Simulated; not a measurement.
According to LDA (plane waves, PAW), ZnSe in the rock salt structure (Fm-3m) relaxes to a = 5.213 Å. Zn has 6 nearest neighbours from 2.61 Å (octahedral); Se has 6 nearest neighbours from 2.61 Å (octahedral). Against the elements it lies at -0.41 eV/atom, with no fitted shifts.

Electronic character: metallic (no gap).

The bulk modulus is 89.5 GPa. The relaxed-ion elastic constants in GPa are C11 = 151, C12 = 59.0, C44 = 40.7. The elastic constants imply a Debye temperature near 320 K. The highest mode at Γ lies at 2.80 THz.

This is a known high-pressure phase of the composition, computed here at zero pressure and temperature. Symmetry was held in the LDA relaxation; of distortions, only those at the zone centre were tested. As this level gives no gap, shear constants depend on the k-mesh and smearing (Fermi–Dirac, 0.1 eV here). As this level gives no gap, phonon frequencies hold no LO–TO term and depend on the k-mesh and smearing (Fermi–Dirac, 0.1 eV here). The references are the lowest solids computed at this level, not always the standard phases. Scalar-relativistic: spin–orbit coupling is off unless named, which matters more the heavier the elements.

Potentials: the earlier of the program's two PAW sets. The files were generated under PBE; for other functionals the program regenerates the frozen cores, and for LDA and PBEsol the local potential too.
